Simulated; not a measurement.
**Question.** Bulk modulus by a P(V) fit from PBEsol minus that from r²SCAN (% of the latter), each on its own relaxed cell (plane waves, PAW; no spin–orbit coupling, no Hubbard U), over 25 phases of the class «carbides, borides and silicides»: what sign and size do you expect?

**Answer.** Mean 0 %, median 0 %, mean absolute 2 %; eight in ten lie between -3 and 3 %, and 56 % are above zero.

Some cases that may be named, with their rank among the 25 from the lowest: SiGe3, P-4m2 (Si on 1a, Ge on 2g, Ge on 1c) -5 % (rank 1); SiGe, R-3m (Si on 6c, Ge on 6c) -4 % (rank 2); BC5, P3m1 (Pearson symbol hP6) 0 % (rank 12); LaB6, Pm-3m (La on 1a, B on 6f) 0 % (rank 13); TiSi2, Cmcm (Ti on 4c, Si on 4c, Si on 4c) 5 % (rank 24); NbC2, MoSi2 or CaC2 type 10 % (rank 25).

The phases are those computed here (of each formula those with measured values and the lowest at some level), not a balanced benchmark, and neither functional is the truth. Pairs that end in unlike spin orders or unlike minima (c/a over 6 % apart, 30 % for weakly bound crystals), magnets with 4f shells, solids of gases and phases set aside for tests are left out.

Built on a structure type that need not be the filed one of that space group: BC5, P3m1 (Pearson symbol hP6). Typed or built starts, not in the databases checked: SiGe3, P-4m2 (Si on 1a, Ge on 2g, Ge on 1c); SiGe, R-3m (Si on 6c, Ge on 6c); NbC2, MoSi2 or CaC2 type. Standing as an ambient phase not checked: BC5, P3m1 (Pearson symbol hP6). All cells were relaxed under the symmetry of their starts (and spin orders); stability against distortions was not tested throughout. Named crystals with no word on spin ran without spin polarisation. Scalar-relativistic: spin–orbit coupling is off unless named, which matters more the heavier the elements.

Potentials: the earlier of the program's two PAW sets. The files were generated under PBE; for other functionals the program regenerates the frozen cores, and for LDA and PBEsol the local potential too.

The program is a plane-wave DFT code.
